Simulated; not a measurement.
CdSiP₂ (chalcopyrite)

```
CdSiP2
1.0
   -2.84718     2.84718     5.24082
    2.84718    -2.84718     5.24082
    2.84718     2.84718    -5.24082
Cd Si P
2 2 4
Direct
  0.75000   0.25000   0.50000
  0.00000   0.00000   0.00000
  0.25000   0.75000   0.50000
  0.50000   0.50000   0.00000
  0.17117   0.12500   0.54617
  0.57883   0.62500   0.45383
  0.37500   0.82883   0.95383
  0.87500   0.42117   0.04617
```

The slice is a (100) plane (indices of the conventional cell) through the point (0.579, 0.625, 0.454) (fractional), spanned by u = [101] and v = [110] in vectors of this cell: u (5.69 Å) and v (10.48 Å, at 90° to u). It covers one period; positions are fractions (u, v).

Level of theory: r2SCAN (plane waves to 500 eV, PAW, scalar-relativistic). k mesh 8×8×8. Near the nuclei the fields are pseudised (PAW); where an atom keeps semicore shells as valence, they peak there. CdSiP2 was relaxed with its symmetry unable to fall. Relaxed CdSiP2 has the space group of a phase filed in the COD or a table of measured cells, and wasn't matched to it further.

### Question
Predict the map of the electrostatic potential energy of an electron, from the cell's mean on the slice.

### Answer
```
|xxxxxx55889999999999998844xxxx|
|xxxx117788888899999999886611xx|
|335577777777888888888877776644|
|888888887777776644446677777788|
|9999998888774400xxxx0055778899|
|99999999886600xxxxxxxx33889999|
|999999998866xxxxxxxxxx22889999|
|99999999886600xxxxxxxx44889999|
|9999998877663300xxxx1166888899|
|888888777777665544557777777788|
|553344556677888888888877777777|
|00xxxx005577889999999988887744|
|xxxxxxxx1177999999999999887700|
|xxxxxxxx0077999999999999996600|
|xxxxxxxx1177999999999999887700|
|00xxxx005577889999999988887744|
|553344556677888888888877777777|
|888888777777665544557777777788|
|9999998877663300xxxx1166888899|
|99999999886600xxxxxxxx44889999|
|999999998866xxxxxxxxxx22889999|
|99999999886600xxxxxxxx33889999|
|9999998888774400xxxx0055778899|
|888888887777776644446677777788|
|335577777777888888888877776644|
|xxxx116688888899999999886611xx|
|xxxxxx55889999999999998844xxxx|
|xxxxxx44889999999999998833xxxx|
```
Scale: ten equal steps from -1.00 (start of '0') to 7.80 (end of '9'), in the order '0123456789'. Values: electrostatic potential energy of an electron, from the cell's mean, in eV. The map has 15 points along u (two characters each, u = 0 at the left) and 28 along v (v = 0 in the bottom row). Points within 0.9 Å of a nucleus are blanked (x), as the pseudised field means little there. Values under -1 eV are set to -1. The zero, the cell's mean, hangs on the PAW cores.
